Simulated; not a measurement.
The cell whose phonons are given is a generated cell of Ga: the first start was made by placing the elements on the sites of a structure type, and the end was not matched to a known phase here, so it may be hypothetical. Known forms of Ga include space group No. 64.

Phonons of a relaxed structure of Ga by density-functional perturbation theory (low response-accuracy setting, no LO–TO term) at Γ and zone-boundary points with q components 0 or ½ of the primitive reciprocal vectors. Method: r2SCAN (plane waves to 500 eV, PAW, scalar-relativistic). Γ-centred k-mesh 22×22×22, Fermi–Dirac smearing 0.05 eV. The values are rounded to 5 cm⁻¹; in metals and narrow-gap cells they move by 10 % and more with mesh and smearing.

```
CELL_PARAMETERS angstrom
     -1.81239     1.81239     1.38059
      1.81239    -1.81239     1.38059
      1.81239     1.81239    -1.38059
ATOMIC_POSITIONS crystal
  Ga 0.00000 0.00000 0.00000
```

Space group I4/mmm (No. 139), AFLOW prototype A_tI2_139_a (A_a).

```
q            wavenumbers (cm⁻¹; i marks imaginary)
-----------  -------------------------------------
Γ                                           0 (×3)
N (½, 0, 0)                            30, 40, 170
X (½, ½, 0)                             0, 30, 145
M (½, ½, ½)                           30, 120 (×2)
```

No instability shows at these points (nothing beyond 15i cm⁻¹, the threshold used here). But the lowest mode at X is zero within the numerical error, so its sign, and with it stability at X, is undecided. Other wavevectors were not sampled.

No spin polarisation in the result.
